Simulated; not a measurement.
The relaxed structure here is a generated cell of HgS: the first start was made by placing the elements on the sites of a structure type, and the end was not matched to a known phase here, so it may be hypothetical. Known forms of HgS include space group No. 154, 216.

One stationary structure of HgS. Space group P6₃/mmc (No. 194), AFLOW prototype AB_hP12_194_af_bf (as in MoC). All values below come from PBEsol (plane waves to 420 eV, PAW, scalar-relativistic).

Space group P6₃/mmc (No. 194); a = b = 3.8114 Å, c = 19.4229 Å, α = β = 90.00°, γ = 120.00°

```tsv
atom	site	symmetry	x	y	z
Hg	2b	-6m2	0.0000	0.0000	0.2500
Hg	4f	3m.	0.6667	0.3333	0.0824
S	2a	-3m.	0.0000	0.0000	0.0000
S	4f	3m.	0.3333	0.6667	0.1627
```

```json
{
 "volume_per_atom": "20.36 Å³",
 "band_gap": "no gap (metallic)",
 "Density of states at the Fermi level": "about 0.47 states/eV/atom (0.05 eV Fermi–Dirac broadening, 11×11×2 k-mesh)",
 "shortest_distances": "Hg–S 2.70 Å; S–S 3.39 Å",
 "k-mesh": "11×11×2"
}
```

Band energies at high-symmetry points (eV from the Fermi level; labels of this space group; no spin-orbit coupling), from −5 eV up to 5.0 eV:

| point | energies |
|---|---|
| Γ | -4.97 -4.80 -3.56 -3.31 -1.43 -1.17 -1.17 -1.13 -1.13 -0.86 -0.62 -0.62 -0.46 -0.46 -0.04 -0.04 0.10 0.10 0.87 1.40 2.54 3.10 3.40 4.93 4.96 |
| M | -4.97 -4.91 -4.87 -4.44 -3.95 -3.65 -2.92 -2.61 -2.56 -2.15 -1.82 -1.78 -1.32 -1.18 -0.80 -0.53 -0.07 0.15 0.16 0.23 2.36 2.59 2.85 4.17 4.17 |
| K | -4.53 -4.50 -4.50 -4.23 -3.55 -3.53 -3.53 -2.63 -2.63 -2.63 -2.17 -2.17 -2.02 -0.99 -0.76 -0.76 1.32 1.32 1.37 2.20 2.70 2.70 4.74 4.74 |
| A | -4.32 -4.32 -2.35 -2.35 -1.15 -1.15 -1.15 -1.15 -0.55 -0.55 -0.55 -0.55 0.04 0.04 0.04 0.04 0.04 0.04 2.07 2.07 3.28 3.28 4.97 4.97 |
| L | -4.85 -4.85 -4.29 -4.29 -3.26 -3.26 -2.46 -2.46 -2.21 -2.21 -1.35 -1.35 -1.06 -1.06 -0.27 -0.27 -0.08 -0.08 1.23 1.23 3.31 3.31 3.77 3.77 |
| H | -5.00 -5.00 -4.54 -4.54 -4.41 -4.41 -3.35 -3.35 -3.16 -3.16 -2.99 -2.99 -1.86 -1.86 -1.44 -1.44 -0.93 -0.93 1.49 1.49 1.79 1.79 2.52 2.52 4.92 4.92 |

No spin polarisation in the result.

The run could not lose the symmetry of its start, so the end can be a saddle point.
